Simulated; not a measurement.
Given:

Te2Pt:
```
Te2Pt
1.0
    4.04341     0.00000     0.00000
   -2.02170     3.50169     0.00000
    0.00000     0.00000     5.31991
Te Pt
2 1
Cartesian
  0.00000   2.33446   1.36145
  2.02170   1.16723   3.95846
  0.00000   0.00000   0.00000
```

This is the r²SCAN+D4-relaxed structure. x, y and z are the axes in which the lattice vectors are written.

Task: All from plane-wave PAW r²SCAN+D4, unless another level is named. Predict the Hill bulk and shear moduli.

Result: 53.1 and 33.7 GPa.

Task: Predict the elastic constants (relaxed ions, GPa).

Result: C11 = 161, C12 = 51.3, C13 = 30.0, C14 = -16.9, C33 = 42.8, C44 = 29.5.

Task: Give the highest zone-centre frequency.

Result: 21.0 meV.

Space group P-3m1. Symmetry was held in the r²SCAN+D4 relaxation; of distortions, only those at the zone centre were tested. The run is not spin-polarised. As this level gives no gap, shear constants depend on the k-mesh and smearing (Fermi–Dirac, 0.1 eV here). Scalar-relativistic: spin–orbit coupling is off unless named, which matters more the heavier the elements.

Potentials: the later of the program's two PAW sets.
